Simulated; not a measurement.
Monolayer NiH$_{2}$Si$_{2}$ (H-capped MSi2 (111) trilayer-type, P-3m1 in the vacuum cell, 5 atoms) under equal strain ε along x and y, atoms relaxed, r²SCAN+D4 in a plane-wave PAW code. Strained cells keep size and symmetry, so buckling is not allowed; words on stability below refer to the unstrained layer.

```tsv
ε (%)	tension xx (N/m)
-4	-6.39
-2	?
0	0.00
2	2.52
4	4.54
```

Question: Fit the shown tensions and predict the withheld one.

Answer: A parabola gives σ = 0.01 + 136.7ε + (-582)ε² N/m, whose slope estimates C11 + C12. At ε = -0.02 that is -2.96 N/m. The run itself gave -3.11 N/m.

The layer was typed in or built on a layer type; whether it exists free-standing was not checked. Symmetry was held in the r²SCAN+D4 relaxation; whether a distortion lowers the energy is not shown. The workflow began spin-polarised and lost its moments. The cell computed holds one magnetic atom, so no antiferromagnetic order was within reach.

Potentials: the later of the program's two PAW sets.
